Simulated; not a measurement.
According to plane-wave PAW PBE, LaWN$_{3}$ in the trigonal phase (R3c; La on 6a, W on 6a, N on 18b) relaxes to a = 5.703 Å, c = 13.946 Å. Its formation energy from the elements is -0.99 eV/atom, with no fitted shifts.

The Kohn–Sham gap is 1.18 eV (indirect).

The workflow started from a Materials Project entry (that database holds measured and hypothetical structures alike); the Crystallography Open Database copy checked does not list it. Its standing as an ambient phase is unchecked. The PBE relaxation kept the symmetry of its start; whether a distortion lowers the energy is not shown. No spin polarisation was allowed. The references are the lowest solids computed at this level, not always the standard phases (solids in place of the gases). Scalar-relativistic: spin–orbit coupling is off unless named, which matters more the heavier the elements.

Potentials: the later of the program's two PAW sets.
